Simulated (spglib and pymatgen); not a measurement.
# SrAlSi in P-6m2

```cif
data_AlSiSr
_chemical_formula_sum 'Sr1 Al1 Si1'
_space_group_name_H-M_alt 'P-6m2'
_space_group_IT_number 187
_space_group_name_Hall 'P -6 2'
_cell_length_a 4.24978
_cell_length_b 4.24978
_cell_length_c 4.77950
_cell_angle_alpha 90.000
_cell_angle_beta 90.000
_cell_angle_gamma 120.000
loop_
_atom_site_label
_atom_site_type_symbol
_atom_site_symmetry_multiplicity
_atom_site_Wyckoff_symbol
_atom_site_fract_x
_atom_site_fract_y
_atom_site_fract_z
_atom_site_occupancy
Sr1 Sr 1 a 0.00000 0.00000 0.00000 1
Al1 Al 1 f 0.66667 0.33333 0.50000 1
Si1 Si 1 d 0.33333 0.66667 0.50000 1
```

Task: Decompose the zone-centre vibrations into irreducible representations and say which are IR or Raman active.

Result: Point group -6m2, 3 atoms in the primitive cell, 9 modes. Γ = 3E' + 3A2''. Acoustic: E' + A2''. IR active: 2E' + 2A2''. Raman active: 2E'. Silent: none. (Labels as in phonopy's character tables, standard setting.)

Structure: Materials Project mp-3698, relaxed with DFT. Analysis: spglib and pymatgen, 0.01 Å.
